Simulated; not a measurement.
According to HSE06 in a plane-wave PAW code, BN in the hexagonal phase (P6_3mc; B on 2a, B on 2b, N on 2a, N on 2b) relaxes to a = 2.539 Å, c = 8.343 Å. B on 2a has 4 nearest neighbours from 1.56 Å (tetrahedral); B on 2b has 4 nearest neighbours from 1.56 Å (tetrahedral); N on 2a has 4 nearest neighbours from 1.56 Å (tetrahedral); N on 2b has 4 nearest neighbours from 1.56 Å (tetrahedral).

The Kohn–Sham gap is 6.94 eV (indirect). The valence maximum lies at Γ and the conduction minimum at M (3 equivalent valleys).

An equation-of-state fit gives a bulk modulus of 404 GPa. Bader charges are B +2.24, N -2.25 to -2.24 e.

A made-up cell: these elements were put on the sites of a structure type. Its sites differ from those of the usual phase in this space group: another stacking or structure type. The HSE06 relaxation kept the symmetry of its start; whether a distortion lowers the energy is not shown. The hybrid was solved on a coarse mesh, the path and, where they were found, the r²SCAN edge points; its band edges are the extreme levels among these.

Potentials: the later of the program's two PAW sets.
